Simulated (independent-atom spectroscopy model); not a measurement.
## LaMg₃: photoelectron survey

Material: LaMg₃, density 3.345 g/cm³ (from a cell in the Crystallography Open Database). Simulated without chemical shifts from Dirac-Slater cross sections, dipole angular factors and TPP-2M paths; analyser transmission is flat. The TPP-2M gap parameter is set to 0, which shortens the paths if the solid is an insulator. At this photon energy non-dipole terms are ignored and TPP-2M is extrapolated. Listed are full shells bound by more than 14 eV, with kinetic energy above 150 eV and area above 1 % of the strongest (a doublet is listed only if both partners pass the cuts on binding and kinetic energy, and then whole if its stronger partner passes 1 %); Auger lines and the 2s levels of N, O and F are left out, and shallow levels are bands in real solids.

Conditions: photon energy 5414.7 eV, 45° between source and analyser.

Peaks as binding energy (eV) (assignment, relative intensity): 16.8 (La 5p3/2, 3.8), 19.3 (La 5p1/2, 2.2), 34.3 (La 5s, 2.5), 49.3 (Mg 2p, 1.5), 88.6 (Mg 2s, 7.2), 102.5 (La 4d5/2, 12.8), 105.3 (La 4d3/2, 9.1), 196.0 (La 4p3/2, 24.3), 205.8 (La 4p1/2, 13.7), 274.7 (La 4s, 13.2), 836.0 (La 3d5/2, 62.9), 853.0 (La 3d3/2, 44.8), 1128.0 (La 3p3/2, 99.4), 1209.0 (La 3p1/2, 54.8), 1303.0 (Mg 1s, 100.0), 1362.0 (La 3s, 45.0).

Q: How do the shares of the listed intensity compare with the atomic fractions?

A: La: 78.1 % of the intensity, 25.0 % of the atoms; Mg: 21.9 % of the intensity, 75.0 % of the atoms. Subshell cross sections and mean free paths differ from peak to peak.
